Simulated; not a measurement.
# Does relaxation matter for the field gradients of Ba₂MgC₆N₆O₆?

Start: a measured structure from the Crystallography Open Database (COD).

Space group R-3:H (No. 148); a = 6.9794, c = 16.9761 Å, γ = 120.00°.

```csv
site,Wyckoff,site symmetry,x,y,z
Ba,6c,3.,0.0000,0.0000,0.7834
Mg,3a,-3.,0.0000,0.0000,0.0000
C,18f,1,0.8444,0.0571,0.4104
N,18f,1,0.7796,0.8401,0.4104
O,18f,1,0.6917,0.1086,0.4120
```

One atom of each set is listed; the run and its k-mesh use a cell of 21 atoms with edges of 6.95, 6.95, 6.95 Å.

Method: Kohn–Sham DFT, PBE, plane waves and PAW, scalar-relativistic, 420 eV cutoff, Γ-centred 4×4×4 k-points, Fermi–Dirac smearing 0.02 eV.

The largest force at the start is 0.78 eV/Å. Relaxing the ions at fixed cell moves them by 0.015 Å at most (atom 1, Ba) and 0.011 Å rms.

```tsv
site	moved (Å)	first shell before	first shell after	V_zz before (10²¹ V/m²)	η before
Ba	0.015	3 N at 2.80 Å, 6 O at 2.87–2.91 Å	3 N at 2.81 Å, 6 O at 2.86–2.91 Å	11.94	0.00
Mg	0.000	6 O at 2.13 Å	6 O at 2.12 Å	-0.58	0.00
C	0.005	1 O at 1.28 Å, 2 N at 1.35–1.36 Å	1 O at 1.30 Å, 2 N at 1.35–1.36 Å	2.64	0.20
N	0.010	2 C at 1.35–1.36 Å, angle 117°	2 C at 1.35–1.36 Å, angle 117°	-5.55	0.82
O	0.014	1 C at 1.28 Å, 1 Mg at 2.13 Å, angle 125°	1 C at 1.30 Å, 1 Mg at 2.12 Å, angle 125°	11.70	0.99
```

Question: How do the gradients change?

Answer: 

| site | V_zz after | η after | change of V_zz |
| --- | --- | --- | --- |
| Ba | 11.23 | 0.00 | -0.71 |
| Mg | -0.59 | 0.00 | -0.01 |
| C | 2.59 | 0.22 | -0.05 |
| N | -5.68 | 0.78 | -0.13 |
| O | 12.11 | 0.94 | +0.41 |

The largest change of V_zz is on Ba, from 11.94 to 11.23. In per cent, |V_zz| changes by -6 on Ba, +2 on Mg, -2 on C, +2 on N, +4 on O (all sites that start above 0.5).

Without spin–orbit coupling (the program notes it for Ba) the gradients can shift by some per cent, and by up to a factor of two, as the program warns.
Before: At this cell the principal stresses reach 5 GPa in size with PBE, which can matter for small gradients.

Cost: of two timed runs behind this (inputs of 21 atoms), the shorter took 30 s of wall time and the longer 99 s, on 2 threads of Intel Xeon at 2.5 GHz (Skylake/Cascade Lake). Launch command: `dft run input.yaml --threads 2 --pin off --max-ram 5120MiB --backend cpu --events-out ev --progress --plain --runs-dir out`. The hosts were shared, and the program was a development build.
